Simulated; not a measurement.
Molecular dynamics on a 1×1×1 supercell (5 atoms) of BiPbO₂Br (I4mm), relaxed with r2SCAN+rVV10. Forces come from r2SCAN in a plane-wave code: a Nosé-Hoover thermostat at fixed volume, 800 K, steps of 2 fs. Classical nuclei, no spin polarisation; a few dozen steps show the first response, not equilibrium.

```yaml
crystal:
  lattice:
    - [-1.9782097357, 1.9782097357, 6.4487535823]
    - [1.9782097357, -1.9782097357, 6.4487535823]
    - [1.9782097357, 1.9782097357, -6.4487535823]
  atoms:
    - { symbol: Bi, position: [0.3414704072, 0.3414704072, 0.0] }
    - { symbol: Pb, position: [0.6527486276, 0.6527486276, 0.0] }
    - { symbol: Br, position: [0.9918765272, 0.9918765272, 0.0] }
    - { symbol: O, position: [0.756951719, 0.256951719, 0.5] }
    - { symbol: O, position: [0.256951719, 0.756951719, 0.5] }
kpoints:
  mp_grid: { grid: [4, 4, 4] }
hamiltonian:
  xc: r2scan
scf:
  occupations: { method: fermi_dirac, width: 0.069 }
md:
  ensemble: nvt_nose_hoover
  temperature: 800
  timestep: 2.0
  n_steps: 30
  initial_velocities: maxwell_boltzmann
  seed: 4644
```

Run as `dft run input.yaml --threads 4 --pin off --max-ram 4608MiB --backend cpu --events-out ev --progress --plain --runs-dir out`.

Question: What wall time did it need on 4 threads of Arm Neoverse N1, with other jobs on the host, and how much host memory at the peak?

Answer: About 3.6 min, with a peak of 0.71 GiB.

| step | t (fs) | T (K) | free energy F from step 0 (meV/atom) | kinetic energy (meV/atom) | largest force (eV/Å) |
| --- | --- | --- | --- | --- | --- |
| 0 | 0 | 800 | 0.0 | 82.7 | 0.01 |
| 1 | 2 | 793 | 0.7 | 82.1 | 0.17 |
| 2 | 4 | 774 | 2.7 | 80.1 | 0.34 |
| 3 | 6 | 744 | 5.8 | 76.9 | 0.50 |
| 4 | 8 | 704 | 10.0 | 72.8 | 0.65 |
| 5 | 10 | 656 | 15.0 | 67.8 | 0.79 |
| 6 | 12 | 604 | 20.4 | 62.5 | 0.92 |
| 7 | 14 | 550 | 26.0 | 56.9 | 1.03 |
| 8 | 16 | 498 | 31.4 | 51.5 | 1.12 |
| 9 | 18 | 451 | 36.4 | 46.6 | 1.19 |
| 10 | 20 | 410 | 40.7 | 42.4 | 1.25 |
| 11 | 22 | 379 | 44.0 | 39.2 | 1.28 |
| 12 | 24 | 358 | 46.2 | 37.1 | 1.30 |
| 13 | 26 | 349 | 47.3 | 36.1 | 1.30 |
| 14 | 28 | 351 | 47.2 | 36.3 | 1.28 |
| 15 | 30 | 363 | 46.1 | 37.5 | 1.24 |
| 16 | 32 | 382 | 44.3 | 39.5 | 1.18 |
| 17 | 34 | 406 | 41.9 | 42.0 | 1.11 |
| 18 | 36 | 433 | 39.4 | 44.7 | 1.03 |
| 19 | 38 | 457 | 37.0 | 47.3 | 0.94 |
| 20 | 40 | 478 | 35.2 | 49.4 | 0.85 |
| 21 | 42 | 492 | 34.1 | 50.8 | 0.76 |
| 22 | 44 | 497 | 33.8 | 51.4 | 0.69 |
| 23 | 46 | 495 | 34.4 | 51.1 | 0.66 |
| 24 | 48 | 484 | 35.9 | 50.1 | 0.81 |
| 25 | 50 | 468 | 38.0 | 48.4 | 0.96 |
| 26 | 52 | 448 | 40.4 | 46.3 | 1.09 |
| 27 | 54 | 428 | 42.9 | 44.2 | 1.19 |
| 28 | 56 | 409 | 45.2 | 42.3 | 1.26 |
| 29 | 58 | 395 | 47.1 | 40.9 | 1.30 |
| 30 | 60 | 387 | 48.4 | 40.0 | 1.30 |

The temperature starts at 800 K, is lowest at step 13 (349 K, 26 fs) and ends at 387 K. The thermostat hasn't had time to restore it. The atoms start on their lattice sites with kinetic energy alone, so much of it first passes into potential energy. 

Positions (Å) and forces (eV/Å) at step 30:
```
Bi  -0.066   0.061   4.451     0.230  -0.183  -0.807
Pb   0.010   0.001   8.460    -0.002  -0.191  -0.425
Br   0.130  -0.165  12.584    -0.262   0.372   0.358
O    0.000   2.041   3.347     0.300  -0.735  -0.159
O    2.065  -0.056   3.182    -0.266   0.737   1.033
```
